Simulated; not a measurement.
LiSn:
Space group P2/m (No. 10); a = 5.1999 Å, b = 3.1634 Å, c = 7.7895 Å, α = γ = 90.00°, β = 105.13°

```json
[
 {"atom": "Li", "site": "2n", "symmetry": "m", "x": "0.2762", "y": "0.5000", "z": "0.3269"},
 {"atom": "Li", "site": "1e", "symmetry": "2/m", "x": "0.5000", "y": "0.5000", "z": "0.0000"},
 {"atom": "Sn", "site": "2m", "symmetry": "m", "x": "0.2321", "y": "0.0000", "z": "0.6602"},
 {"atom": "Sn", "site": "1a", "symmetry": "2/m", "x": "0.0000", "y": "0.0000", "z": "0.0000"}
]
```

Relaxed with r²SCAN.

Q: Which orbitals make up the states near the Fermi level at the r²SCAN level (PAW)?

A: Within 0.5 eV of the Fermi level: Sn 5p 78 %, Sn 5s 13 %, outside the projected shells 6 %. Projections are on Löwdin-orthogonalised atomic valence shells; empty p or d shells of many metals are not among them.

Q: Tabulate the density of states.

A: States/eV per cell of 6 atoms, in 0.25 eV bins, energy from the Fermi level.

```
E (eV)  total  Sn 5p  Sn 5s  Li 2s
------  -----  -----  -----  -----
-7.85    1.56   0.34   1.08   0.12
-7.60    1.68   0.36   1.19   0.11
-7.35    1.56   0.36   1.11   0.08
-7.10    1.40   0.34   0.99   0.06
-6.85    1.19   0.30   0.83   0.04
-6.60    1.02   0.27   0.71   0.03
-6.35    0.88   0.25   0.61   0.02
-6.10    0.78   0.22   0.53   0.02
-5.85    0.66   0.20   0.45   0.01
-5.60    0.58   0.17   0.39   0.01
-5.35    0.50   0.15   0.34   0.01
-5.10    0.44   0.13   0.30   0.01
-4.85    0.43   0.13   0.29   0.00
-4.60    0.54   0.29   0.20   0.05
-4.35    1.06   0.76   0.16   0.12
-4.10    1.43   1.11   0.13   0.15
-3.85    1.55   1.24   0.13   0.15
-3.60    1.94   1.61   0.13   0.15
-3.35    2.14   1.78   0.16   0.15
-3.10    2.32   2.01   0.12   0.14
-2.85    2.18   1.89   0.11   0.12
-2.60    2.41   2.10   0.13   0.11
-2.35    2.40   2.09   0.14   0.10
-2.10    2.24   1.93   0.15   0.09
-1.85    2.42   2.08   0.17   0.09
-1.60    2.51   2.14   0.20   0.08
-1.35    2.20   1.83   0.21   0.07
-1.10    2.30   1.90   0.23   0.08
-0.85    1.98   1.62   0.21   0.06
-0.60    1.72   1.38   0.21   0.05
-0.35    1.96   1.56   0.24   0.06
-0.10    1.61   1.25   0.22   0.05
0.15     1.42   1.09   0.19   0.04
0.40     1.50   1.12   0.22   0.06
0.65     1.74   1.27   0.26   0.09
0.90     1.95   1.41   0.28   0.10
1.15     1.95   1.41   0.27   0.10
1.40     2.00   1.43   0.26   0.12
1.65     1.76   1.25   0.22   0.12
1.90     1.75   1.21   0.21   0.15
2.15     1.95   1.25   0.24   0.21
2.40     2.11   1.15   0.22   0.42
2.65     2.42   1.04   0.19   0.64
2.90     2.94   1.17   0.18   0.72
3.15     2.77   1.16   0.16   0.57
3.40     2.62   1.06   0.14   0.53
3.65     2.69   1.04   0.13   0.59
3.90     2.82   1.04   0.12   0.57
4.15     2.99   1.03   0.11   0.57
4.40     2.88   1.01   0.11   0.50
4.65     2.91   0.96   0.11   0.48
```

The first step of the workflow began from a Materials Project structure, measured or hypothetical; the Crystallography Open Database files this formula in space group No. 10, but the cells were not matched. Its standing as an ambient phase is unchecked. Symmetry was held in the r²SCAN relaxation; whether a distortion lowers the energy is not shown. Axis ratios of metals converge slowly with the k-mesh, so a and c are less sure than the volume. Spin–orbit coupling is left out wherever it is not named.

Potentials: the later of the program's two PAW sets.
